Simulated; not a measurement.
## Calculated quadrupolar parameters for Bi2Se3

The cell is a COD entry.

```cif
data_structure
_symmetry_space_group_name_H-M 'P 1'
_symmetry_Int_Tables_number 1
_cell_length_a 9.8405
_cell_length_b 9.8405
_cell_length_c 9.8405
_cell_angle_alpha 24.304
_cell_angle_beta 24.304
_cell_angle_gamma 24.304
_cell_volume 141.89
loop_
_atom_site_label
_atom_site_type_symbol
_atom_site_fract_x
_atom_site_fract_y
_atom_site_fract_z
_atom_site_occupancy
Bi1 Bi 0.40080 0.40080 0.40080 1
Bi2 Bi 0.59920 0.59920 0.59920 1
Se3 Se 0.00000 0.00000 0.00000 1
Se4 Se 0.21170 0.21170 0.21170 1
Se5 Se 0.78830 0.78830 0.78830 1
```

Sites (sets of like atoms) are named by element and the number of their first atom in this list.

Method: Kohn–Sham DFT, PBE, plane waves and PAW, scalar-relativistic, 420 eV cutoff, Γ-centred 9×9×9 k-points, Fermi–Dirac smearing 0.02 eV.

V_zz is the principal component of the electric field gradient with the largest magnitude, η = (V_xx − V_yy)/V_zz and C_Q = eQV_zz/h.

²⁰⁹Bi: I = 9/2, Q = -516.0 mb. Quadrupole moments are those of Pyykkö's year-2017 table.

(1) What field gradients does the calculation give at each kind of site?

## Answers

(1) 

| site | atoms (order as listed) | first shell | V_zz (10²¹ V/m²) | η | C_Q (MHz) |
| --- | --- | --- | --- | --- | --- |
| Bi | 1, 2 | 6 Se at 2.85–3.07 Å | 0.76 | 0.00 | -9.54 |
| Se3 | 3 | 6 Bi at 3.07 Å | 7.50 | 0.00 | – |
| Se4 | 4, 5 | 3 Bi at 2.85 Å | -2.18 | 0.00 | – |

An axis of threefold or higher order runs through Bi, Se3 and Se4, so V_zz lies along it and η is zero.

Se has no stable isotope with a ground-state quadrupole moment in the table, so no C_Q is given.

The values hang on the deposited positions: relaxing the atoms moves V_zz on Se4 from -2.18 to -1.25. Spin–orbit coupling is left out, which by the program's warning shifts gradients at and beside heavy atoms such as Bi by some per cent, and by up to a factor of two. With a gap of 0.2 eV on this mesh, small gradients can still move by 0.1 × 10²¹ V/m² or more as the k-mesh gets denser.

The run took 18 s of wall time (68 s of CPU time) and 0.81 GiB at its peak, on 4 threads of Arm Neoverse N1 (aarch64; 8 cores open to the job, memory cap 8.0 GiB, no GPU), a shared host with a load of 0.3 a core.
